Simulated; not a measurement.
# Data sheet: LiAlO2 (DFT)

LiAlO2:
```yaml
crystal:
  lattice:
    - [1.41273, 0.81564, 4.78315]
    - [-1.41273, 0.81564, 4.78315]
    - [0.00000, -1.63128, 4.78315]
  atoms:
    - { symbol: Li, position: [0.00000, 0.00000, 0.00000] }
    - { symbol: Al, position: [0.50000, 0.50000, 0.50000] }
    - { symbol: O, position: [0.23840, 0.23840, 0.23840] }
    - { symbol: O, position: [0.76160, 0.76160, 0.76160] }
```

Space group R-3m (No. 166); conventional cell a = 2.825 Å, b = 2.825 Å, c = 14.349 Å, α = 90.00°, β = 90.00°, γ = 120.00°.

Method: PBE (plane waves, PAW). Structure relaxed to zero pressure with the same functional. Other levels are named where they apply.

### Cell and energy

```yaml
volume_per_atom: 8.27 Å³
density: 3.31 g/cm³
Formation energy from the elements (no fitted shifts): -2.69 eV/atom
```

### Electronic structure

```yaml
band_gap: 6.17 eV (indirect)
valence_band_maximum: on the Γ–S0 line, 26 % of the way from Γ (k = -0.089, 0.000, 0.089 in fractions of the reciprocal vectors)
conduction_band_minimum: at Γ
smallest_direct_gap_on_the_standard_path: 6.29 eV
```

The first step of the workflow began from a Materials Project structure, measured or hypothetical; the Crystallography Open Database copy checked does not list it. COD files the formula under space group No. 92. Whether it is the stable phase at ambient conditions was not checked. The cell was relaxed with PBE under the symmetry of its start; its stability against distortions is not shown here. The references are the lowest solids computed at this level, not always the standard phases (solids in place of the gases).

Potentials: the later of the program's two PAW sets.
